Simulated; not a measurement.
Na2Se (anti-fluorite)

```
CELL_PARAMETERS angstrom
      0.00000     3.32212     3.32212
      3.32212     0.00000     3.32212
      3.32212     3.32212     0.00000
ATOMIC_POSITIONS crystal
  Na 0.25000 0.25000 0.25000
  Na 0.75000 0.75000 0.75000
  Se 0.00000 0.00000 0.00000
```

Calculation: LDA (plane waves to 420 eV, PAW, scalar-relativistic). DFPT wavenumbers on a 6×6×6 k mesh, in cm⁻¹; i marks imaginary ones, q is in fractions of the reciprocal vectors of the cell shown, and the three acoustic modes at Γ are left out. The non-analytic (LO-TO) term is not included, so polar modes at Γ have their transverse values. Na2Se was relaxed with its symmetry unable to fall.

Question: Does any mode at Γ, L = (0.5, 0.0, 0.0), X = (0.5, 0.5, 0.0) come out imaginary?

Answer: No imaginary mode at these points (lowest 68 cm⁻¹ at L = (0.5, 0.0, 0.0)); other wave vectors were not tested.

Question: List the wavenumbers at Γ, L = (0.5, 0.0, 0.0), X = (0.5, 0.5, 0.0), with degeneracies.

Answer: 
| q | wavenumbers (cm⁻¹) |
|---|---|
| Γ | 169 (×3), 184 (×3) |
| L = (0.5, 0.0, 0.0) | 68 (×2), 134, 164 (×2), 167, 179 (×2), 195 |
| X = (0.5, 0.5, 0.0) | 98 (×2), 118, 125 (×2), 132, 199 (×2), 234 |
